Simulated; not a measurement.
## NaMgF3: computed property card

NaMgF3:
```cif
data_F3MgNa
_chemical_formula_sum 'Na1 Mg1 F3'
_space_group_name_H-M_alt 'P 1'
_space_group_IT_number 1
_cell_length_a 3.90726
_cell_length_b 3.90726
_cell_length_c 3.90726
_cell_angle_alpha 90.000
_cell_angle_beta 90.000
_cell_angle_gamma 90.000
loop_
_space_group_symop_operation_xyz
  'x, y, z'
loop_
_atom_site_label
_atom_site_type_symbol
_atom_site_fract_x
_atom_site_fract_y
_atom_site_fract_z
_atom_site_occupancy
Na1 Na 0.00000 0.00000 0.00000 1
Mg1 Mg 0.50000 0.50000 0.50000 1
F1 F 0.50000 0.50000 0.00000 1
F2 F 0.00000 0.50000 0.50000 1
F3 F 0.50000 0.00000 0.50000 1
```

Space group Pm-3m (No. 221), cubic perovskite; conventional cell a = 3.907 Å, b = 3.907 Å, c = 3.907 Å, α = 90.00°, β = 90.00°, γ = 90.00°.

Method: the unnamed program at the HSE06 level (PAW). Geometry: relaxed at this level of theory. Other levels are named where they apply.

**Cell and energy**

```yaml
volume_per_atom: 11.93 Å³
density: 2.90 g/cm³
```

**Electronic structure**

```yaml
band_gap: 8.27 eV (indirect)
valence_band_maximum: at R
conduction_band_minimum: at Γ
smallest_direct_gap_on_the_standard_path: 8.72 eV
```

**Mechanics**

```yaml
Bulk modulus (Birch–Murnaghan fit): 75.6 GPa
Pressure derivative B′: 4.3
```

**Charges**

```yaml
bader_charges: Na +0.93, Mg +1.79, F -0.91 e
```

The first step of the workflow began from a Materials Project structure, measured or hypothetical; the Crystallography Open Database copy checked does not list it. COD files the formula under space group No. 62, so this cell is another polymorph or a model. Whether it is the stable phase at ambient conditions was not checked. The cell was relaxed with HSE06 under the symmetry of its start; whether a distortion lowers the energy is not shown. The hybrid was solved on a coarse mesh, the path and, where they were found, the r²SCAN edge points; its band edges are the extreme levels among these.

Potentials: the later of the program's two PAW sets.
